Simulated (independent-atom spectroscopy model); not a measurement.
Simulated ion backscattering from a thin film (Rutherford cross sections with L'Ecuyer screening, mean atomic weights, no energy loss or resonances); ideal resolution, and atoms about as light as the ion give no peak. Conditions: 2 MeV ⁴He ions, scattering angle 170°.

Question: Which composition gives this spectrum?

| energy (keV) | relative intensity |
| --- | --- |
| 147 | 0.37 |
| 725 | 13.6 |
| 1525 | 23.3 |
| 1557 | 100.0 |

In this model the signal per atom, relative to the largest, is 0.00487 for the peak at 147, 0.0678 for the peak at 725, 0.931 for the peak at 1525, 1.00 for the peak at 1557.

A. Li₂CuNiO₄
B. Li₃Cu₄NiO₈
C. Li₅Cu₂Ni₃O₁₀
D. Li₃CuNi₃O₈

Answer: B. Assignments: 147 Li, 725 O, 1525 Ni, 1557 Cu. Intensity over signal per atom gives Li 0.37/0.00487 ≈ 75, O 13.6/0.0678 ≈ 200, Ni 23.3/0.931 ≈ 25, Cu 100.0/1.00 ≈ 100, in the ratio 3 : 8 : 1 : 4.
